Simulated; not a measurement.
A starting guess for Ti$_{4}$H$_{3}$NS$_{8}$:

```
CELL_PARAMETERS angstrom
      6.84000     0.00000     0.00000
     -3.42000     5.92361     0.00000
      0.00000     0.00000     7.39828
ATOMIC_POSITIONS crystal
  S  0.33333 0.16667 0.00000
  S  0.33333 0.66667 0.00000
  S  0.83333 0.16667 0.00000
  S  0.83333 0.66667 0.00000
  Ti 0.00000 0.00000 0.18912
  Ti 0.00000 0.50000 0.18912
  Ti 0.50000 0.00000 0.18912
  Ti 0.50000 0.50000 0.18912
  S  0.16667 0.33333 0.37823
  S  0.16667 0.83333 0.37823
  S  0.66667 0.33333 0.37823
  S  0.66667 0.83333 0.37823
  N  0.00000 0.00000 0.66208
  H  0.15869 0.07934 0.71345
  H  0.92066 0.07934 0.71345
  H  0.92066 0.84131 0.71345
```

Q: What pressure and largest force component does plane-wave PAW PBE+D3(BJ) find here?

A: 0.3 GPa and 0.33 eV/Å.

Q: Cell and atoms are relaxed under the start's symmetry. What changes?

A: The volume grows by 9.6 % and the energy changes by -17 meV/atom; space group P3m1. Structure at the end of this first relaxation, on a 6×6×5 k-mesh:
```
CELL_PARAMETERS angstrom
      6.73490     0.00000     0.00000
     -3.36745     5.83260     0.00000
      0.00000     0.00000     8.36441
ATOMIC_POSITIONS crystal
  S  0.33433 0.16717 0.01720
  S  0.33333 0.66667 0.01565
  S  0.83283 0.16717 0.01720
  S  0.83283 0.66567 0.01720
  Ti 0.00000 0.00000 0.18731
  Ti 0.00139 0.50070 0.18947
  Ti 0.49930 0.99861 0.18947
  Ti 0.49930 0.50070 0.18947
  S  0.16632 0.33264 0.35866
  S  0.16632 0.83368 0.35866
  S  0.66667 0.33333 0.36016
  S  0.66736 0.83368 0.35866
  N  0.00000 0.00000 0.66798
  H  0.16182 0.08091 0.71492
  H  0.91909 0.08091 0.71492
  H  0.91909 0.83818 0.71492
```

The cell is a constructed one: 1T-TiS$_{2}$ intercalated with NH$_{3}$, one molecule for four TiS$_{2}$ units; neither database checked (COD, Materials Project) lists it. Whether it is the stable phase at ambient conditions was not checked. The PBE+D3(BJ) relaxation kept the symmetry of its start; whether a distortion lowers the energy is not shown. The run is not spin-polarised.

Potentials: the later of the program's two PAW sets.
